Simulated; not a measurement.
An input:

Input:
```yaml
crystal:
  lattice:
    - [0.0, 4.6977720003, 4.6977720003]
    - [4.6977720003, 0.0, 4.6977720003]
    - [4.6977720003, 4.6977720003, 0.0]
  atoms:
    - { symbol: Ni, position: [0.625, 0.625, 0.125] }
    - { symbol: Ni, position: [0.625, 0.125, 0.625] }
    - { symbol: Ni, position: [0.625, 0.625, 0.625] }
    - { symbol: Ni, position: [0.125, 0.625, 0.625] }
    - { symbol: Ni, position: [0.25, 0.25, 0.25] }
    - { symbol: Ni, position: [0.0, 0.0, 0.0] }
    - { symbol: S, position: [0.866779426, 0.866779426, 0.866779426] }
    - { symbol: S, position: [0.8503382781, 0.383220574, 0.383220574] }
    - { symbol: S, position: [0.866779426, 0.866779426, 0.3996617219] }
    - { symbol: S, position: [0.383220574, 0.8503382781, 0.383220574] }
    - { symbol: S, position: [0.3996617219, 0.866779426, 0.866779426] }
    - { symbol: S, position: [0.383220574, 0.383220574, 0.383220574] }
    - { symbol: S, position: [0.866779426, 0.3996617219, 0.866779426] }
    - { symbol: S, position: [0.383220574, 0.383220574, 0.8503382781] }
kpoints:
  mp_grid: { grid: [8, 8, 8] }
  band_path:
    path:
      - [[0.0, 0.0, 0.0], [0.5, 0.0, 0.5], [0.625, 0.25, 0.625]]  # Γ-X-U
      - [[0.375, 0.375, 0.75], [0.0, 0.0, 0.0], [0.5, 0.5, 0.5], [0.5, 0.25, 0.75], [0.5, 0.0, 0.5]]  # K-Γ-L-W-X
    npoints: 10
hamiltonian:
  xc: r2scan
  pseudopotentials: { paw: { folder: ./paw }, kind: paw }
scf:
  n_extra_bands: 28
  convergence: { dr2_threshold: 0.0000000001 }
  occupations: { method: gaussian, width: 0.05 }
checkpoint: { write: metal.run }
output:
  forces: true
  stress: true
  eigenvalues: true
  cutoff_correction: 700 eV
  dos:
    e_range: [-15.0, 12.0]
    de: 0.05
    nscf_kmesh: { grid: [12, 12, 12] }
    projected: { site_lists: { cell: [Ni, S] } }
```

**Question.** How many symmetry operations and irreducible k-points will the run report?

**Answer.** 48 operations, 29 of 512 k-points.

**Question.** With a cutoff of 500 eV, how many plane waves at Γ?

**Answer.** 5209.

It took about 7 core-minutes (a rough figure) on shared server cores.

Space group Fd-3m. The workflow started from a Materials Project entry (that database holds measured and hypothetical structures alike); the Crystallography Open Database files this formula in space group No. 227, but the cells were not matched. Whether it is the stable phase at ambient conditions was not checked. The r²SCAN relaxation kept the symmetry of its start; whether a distortion lowers the energy is not shown. No spin polarisation was allowed.

Potentials: the earlier of the program's two PAW sets. The files were generated under PBE; for other functionals the program regenerates the frozen cores, and for LDA and PBEsol the local potential too.

The program is a plane-wave DFT code.
